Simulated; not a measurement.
## ThP, relaxed from a CuPt-type start to space group Fm-3m (read at 0.02 Å)

Level of theory: DFT, PBEsol, scalar-relativistic, no spin polarisation; plane waves to 420 eV with PAW datasets, 10×10×10 k-mesh, Gaussian smearing of 0.05 eV. The datasets are the program's generated set soft_2.

```yaml
crystal:
  lattice:
    - [2.04984, 1.18347, 3.35291]
    - [-2.04984, 1.18347, 3.35291]
    - [0.00000, -2.36695, 3.35291]
  atoms:
    - { symbol: Th, position: [0.50000, 0.50000, 0.50000] }
    - { symbol: P, position: [0.00000, 0.00000, 0.00000] }
```

The start was a prototype's sites filled with these elements; the Crystallography Open Database holds the compound in this structure.

Cell and atoms are those of this level's equilibrium.

The cell has space group Fm-3m (read at 0.01 Å). In it the stress is 0.03, 0.03, -0.06, 0.00, 0.00, 0.00 GPa, so the shape isn't fully relaxed, and the largest force component 0.000 eV/Å. Each change below starts from this cell, without further relaxation. Stress is in GPa, positive in compression, in the order xx, yy, zz, yz, xz, xy; energies are counted from the cell above and are free energies with the smearing's entropy, which match forces and stress in a metal.

Q: What happens when atom 2 (P) is moved by 0.05 Å along y?

A: The energy changes by 10.4 meV per cell, and the force on it along the shift is -0.415 eV/Å (−F/u = 8.29 eV/Å²). Stress: 0.09, 0.11, 0.06, 0.09, 0.00, 0.00.
```
atom  Fx (eV/Å)      Fy      Fz
 Th1      0.000   0.415   0.001
  P2      0.000  -0.415  -0.001
```
In a harmonic crystal the energy would rise by −½F·u = ½ × 8.29 × 0.05² eV = 10.4 meV, which matches.

Q: What stress follows from an engineering strain of 2 % in xz, atoms carried along?

A: 0.15, 0.03, 0.02, -0.05, -1.88, 0.94 GPa; the energy changes by 5.7 meV per cell.
The change of the stress over the strain gives a clamped-atom stiffness of about 94 GPa for this component.
In a harmonic crystal the energy would rise by V(½Cε² − σ₀ε), with σ₀ the stress of the unstrained cell, = 5.7 meV, which matches.

These numbers lack spin–orbit coupling. The cell is a metal with an odd number of electrons, and spin polarisation wasn't tried.

Cost: 3 timed runs behind this (PBEsol single point; inputs of 2 atoms) needed 4.9 to 6.8 s of wall time each, on 4 threads of Arm Neoverse V1. Launch command: `dft run input.yaml --threads 4 --pin off --max-ram 4096MiB --backend cpu --events-out ev --progress --plain --runs-dir out`. The hosts were shared with other jobs. The program was a development build.
